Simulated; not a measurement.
Name crystals whose computed values (the unnamed program at the r²SCAN level (PAW)) fall in these windows: HSE06 gap (eV) 2.2 to 2.9; gap (eV) 2.2 to 2.7.



```tsv
crystal	HSE06 gap (eV)	gap (eV)
MgSe, rock salt	2.66	2.48
```
Others may fit too.

The cell was relaxed under the symmetry of its start. Scalar-relativistic: spin–orbit coupling is off unless named, which matters more the heavier the elements.

Potentials: the later of the program's two PAW sets.
